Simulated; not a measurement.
Relaxed Sn (beta-Sn type, space group I4_1/amd):

```xyz
2
Lattice="-2.9166 2.9166 1.5790 2.9166 -2.9166 1.5790 2.9166 2.9166 -1.5790" Properties=species:S:1:pos:R:3 pbc="T T T"
Sn     0.0000     2.9166     0.7895
Sn     0.0000     0.0000     0.0000
```

In this cell atom 2 (Sn, nearest neighbour Sn at 3.022 Å; its periodic images, the nearest 3.158 Å away along z, move with it) is moved by s along Cartesian z, unit vector (0.000, 0.000, 1.000); all other atoms and the cell stay fixed.

All values below come from PBEsol (plane waves to 420 eV, PAW, scalar-relativistic). k mesh 13×13×13 (Γ-centred), Fermi-Dirac smearing 0.05 eV. The energy includes the smearing's −TS. With partly filled bands, energies and forces of such displacements shift with the k mesh and the smearing. F∥ is the force on the atom along that direction. Sn was relaxed with its symmetry unable to fall. The PAW data are the program's earlier set. ΔE is measured from the undisplaced structure.

| s (Å) | F∥ (eV/Å) | ΔE (eV/cell) |
|---|---|---|
| -0.910 | ? | 0.0501 |
| -0.728 | ? | ? |
| -0.546 | 0.083 | 0.0422 |
| -0.364 | 0.111 | 0.0237 |
| -0.182 | 0.070 | 0.0065 |
| 0.000 | 0.000 | 0.0000 |
| 0.182 | -0.070 | 0.0065 |
| 0.364 | -0.111 | 0.0237 |
| 0.546 | -0.083 | 0.0422 |
| 0.728 | ? | ? |
| 0.910 | ? | 0.0501 |

Task: Some entries are withheld; supply them.

Result: 
- -0.910, F∥ (eV/Å): -0.045
- -0.728, F∥ (eV/Å): 0.023
- -0.728, ΔE (eV/cell): 0.0522
- 0.728, F∥ (eV/Å): -0.023
- 0.728, ΔE (eV/cell): 0.0522
- 0.910, F∥ (eV/Å): 0.045

(For displaced atoms, the force is minus the slope of the energy, and its curvature is a force constant, which sets phonon frequencies.)
